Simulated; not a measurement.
## How far is this Na₃Te₄Mo from the hull?

Computed with DFT PBE, scalar-relativistic, plane waves, PAW. Settings: cutoff 420 eV, Γ-centred meshes spaced at most about 0.3 Å⁻¹, and about 0.25 Å⁻¹ or finer for metals (2π included), Gaussian smearing. Spin is collinear in cells that carry moments; the others ran without spin or lost their moments.

The zero of energy is the elements' standard structures at the same level; no fitted shifts are applied.

All energies are static (0 K, no zero-point motion). Weakly bound directions are ill-defined at this level, which has no dispersion term (Te2Mo P6_3/mmc). These runs have no spin–orbit coupling, which can matter for Te. The reference form of Te is held partly by dispersion forces, which this level lacks. The magnetic state reached may not be the lowest.

The competitors are the elements and 5 reference phases of this chemical system (from databases or known types: Na2Te, NaTe3, NaTe3Mo3, Te2Mo, Te4Mo3), relaxed at the same level; other known phases may be missing.

The candidate was reached from: close-packed anion layers stacked ABAB.

```yaml
crystal:
  lattice:
    - [3.86011, 0.00000, 0.00000]
    - [-1.93006, 3.34296, 0.00000]
    - [0.00000, 0.00000, 17.21071]
  atoms:
    - { symbol: Na, position: [0.00000, 0.00000, 0.75970] }
    - { symbol: Na, position: [0.00000, 0.00000, 0.24030] }
    - { symbol: Na, position: [0.00000, 0.00000, 0.50000] }
    - { symbol: Te, position: [0.33333, 0.66667, 0.63369] }
    - { symbol: Te, position: [0.66667, 0.33333, 0.90283] }
    - { symbol: Te, position: [0.33333, 0.66667, 0.09717] }
    - { symbol: Te, position: [0.66667, 0.33333, 0.36631] }
    - { symbol: Mo, position: [0.00000, 0.00000, 0.00000] }
```

The lowest competing mixture at this composition:

```
phase         space group             source  share of atoms  ΔE_f (eV/atom)
Te2Mo  P6_3/mmc (No. 194)  Materials Project          0.3750          -0.267
Na2Te     Fm-3m (No. 225)                COD          0.5250          -0.940
NaTe3     P-3c1 (No. 165)  Materials Project          0.1000          -0.389
```

Q: What are the hull's energy here, the candidate's formation energy and its margin?

A: The hull lies at -0.633 eV/atom, the weighted sum of the last column. The candidate has -0.368 eV/atom, which is 0.27 eV/atom above it (0.26 eV/atom from unrounded values). The candidate matches no cell in the subsets of the Crystallography Open Database and the Materials Project at hand. A phase this far over the hull is unlikely to be made. It carries parallel moments up to 0.7 μB.
